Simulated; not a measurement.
Problem. Each is relaxed and computed with PBE in a plane-wave PAW code. Which is the only metal?
A) GeS2, R-3m (Ge on 3a, S on 6c)
B) Hf3Ge, Fm-3m (Ge on 4a, Hf on 4b, Hf on 8c)
C) HfO2, fluorite
D) HfS2, anatase

Solution. B, Hf3Ge, Fm-3m (Ge on 4a, Hf on 4b, Hf on 8c). Hf3Ge: metal; HfS2: gap 0.70 eV (indirect); HfO2: gap 3.75 eV (direct); GeS2: gap 0.67 eV (indirect). Constructed cells (a structure type filled with these elements, in neither database checked): Hf3Ge, Fm-3m (Ge on 4a, Hf on 4b, Hf on 8c); HfS2, anatase; GeS2, R-3m (Ge on 3a, S on 6c). Not the usual ambient phase: HfO2, fluorite. Weakly bound layers, chains or molecules computed without a dispersion correction, so cells and soft constants are ill determined: GeS2, R-3m (Ge on 3a, S on 6c). All cells were relaxed under the symmetry of their starts (and spin orders); stability against distortions was not tested throughout. Rows with no word on spin ran without spin polarisation. Scalar-relativistic: spin–orbit coupling is off unless named, which matters more the heavier the elements.

Potentials: the later of the program's two PAW sets.
